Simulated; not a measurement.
Input:

BP:
```cif
data_B6P6
_chemical_formula_sum 'B6 P6'
_space_group_name_H-M_alt 'P 1'
_space_group_IT_number 1
_cell_length_a 5.57582
_cell_length_b 5.57582
_cell_length_c 5.57582
_cell_angle_alpha 90.000
_cell_angle_beta 90.000
_cell_angle_gamma 90.000
loop_
_space_group_symop_operation_xyz
  'x, y, z'
loop_
_atom_site_label
_atom_site_type_symbol
_atom_site_fract_x
_atom_site_fract_y
_atom_site_fract_z
_atom_site_occupancy
B1 B 0.25000 0.50000 0.00000 1
B2 B 0.75000 0.50000 0.00000 1
B3 B 0.00000 0.25000 0.50000 1
B4 B 0.00000 0.75000 0.50000 1
B5 B 0.50000 0.00000 0.25000 1
B6 B 0.50000 0.00000 0.75000 1
P1 P 0.50000 0.25000 0.00000 1
P2 P 0.50000 0.75000 0.00000 1
P3 P 0.00000 0.50000 0.25000 1
P4 P 0.00000 0.50000 0.75000 1
P5 P 0.25000 0.00000 0.50000 1
P6 P 0.75000 0.00000 0.50000 1
```

This is the r²SCAN-relaxed structure.

Problem. All from the unnamed program at the r²SCAN level (PAW), unless another level is named. Predict the Bader charges.

Solution. B +0.56, P -0.56 e.

Space group Pm-3n. The start of the workflow was typed in or built on a structure type; neither database checked (COD, Materials Project) lists it. It is not the phase usual at ambient conditions (space group No. 216). The r²SCAN relaxation kept the symmetry of its start; its stability against distortions is not shown here.

Potentials: the earlier of the program's two PAW sets. The files were generated under PBE; for other functionals the program regenerates the frozen cores, and for LDA and PBEsol the local potential too.
